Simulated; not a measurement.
# CmCu, relaxed from a CuAu-type start to space group Pm-3m (read at 0.02 Å)

The computed numbers are results of PBE, scalar-relativistic (collinear spin) in a plane-wave PAW code at 420 eV, Γ-centred 10×10×10 mesh, 0.05 eV Gaussian smearing. The datasets are the program's generated set soft_2.

```
CELL_PARAMETERS angstrom
3.51881 0.00000 0.00000
0.00000 3.51881 0.00000
0.00000 0.00000 3.51821
ATOMIC_POSITIONS crystal
Cm 0.00000 0.00000 0.00000
Cu 0.50000 0.50000 0.50000
```

The structure was built from a prototype; whether the compound forms in it isn't claimed.

The geometry is fixed. Moments are started on Cm in several ways. q is the propagation vector of an order in a doubled cell, in units of this cell's reciprocal vectors; doubled cells take an equivalent mesh or are counted from a ferromagnetic run in the same cell, unless said otherwise. Energies count from the first row, the state in which the cell was relaxed.

The starts:
- ferromagnetic
- no spin polarisation
- antiparallel, q = (0, 0, 1/2)
- antiparallel, q = (0, 1/2, 1/2)
- antiparallel, q = (1/2, 1/2, 1/2)

(1) Which start ends lowest?

Answer:

(1) Lowest: antiparallel, q = (0, 1/2, 1/2).

```json
{"start": "ferromagnetic", "largest typed moment (μB)": "7.36", "ΔE (meV/atom)": "0.0", "gap on the mesh (eV)": "metal", "P (GPa)": "0.0", "final spin moments (μB)": "Cm 6.69"}
{"start": "no spin polarisation", "largest typed moment (μB)": "0.00", "ΔE (meV/atom)": "2391.9", "gap on the mesh (eV)": "metal", "P (GPa)": "-9.1", "final spin moments (μB)": "none"}
{"start": "antiparallel, q = (0, 0, 1/2)", "largest typed moment (μB)": "7.00", "ΔE (meV/atom)": "-0.4", "gap on the mesh (eV)": "metal", "P (GPa)": "0.0", "final spin moments (μB)": "Cm 6.72, -6.72"}
{"start": "antiparallel, q = (0, 1/2, 1/2)", "largest typed moment (μB)": "7.00", "ΔE (meV/atom)": "-20.2", "gap on the mesh (eV)": "metal", "P (GPa)": "-0.1", "final spin moments (μB)": "Cm 6.76, -6.76"}
{"start": "antiparallel, q = (1/2, 1/2, 1/2)", "largest typed moment (μB)": "7.00", "ΔE (meV/atom)": "-6.1", "gap on the mesh (eV)": "metal", "P (GPa)": "0.0", "final spin moments (μB)": "Cm 6.70, -6.70"}
```

The program noted a lower state or an instability beside: antiparallel, q = (0, 0, 1/2). The lower rows of the table may be what it saw.

The row without spin polarisation prices the pairing of the open shell's electrons, not a magnetic ordering energy.

Only orders that fit these small cells were tried, so the real crystal's order may be another.

Without a U the 5f levels of Cm lie too near the Fermi level, so their share of the states there, and what hangs on it, is overstated. Spin–orbit coupling, which matters for such heavy elements, is left out. Site moments are of spin, integrated over atomic spheres.

A lower state of the open shells can't be excluded.

Timing: 7 of the runs behind this (inputs of 2 to 4 atoms) needed 13 s to 5.4 min of wall time each (median 59 s), on 2 threads (processor not recorded). For example: PBE single point (5 runs, 2 to 4 atoms), 13 to 92 s each; PBE fixed-volume relaxation (2 atoms), 64 s. This isn't a like-for-like benchmark. The program was a development build.
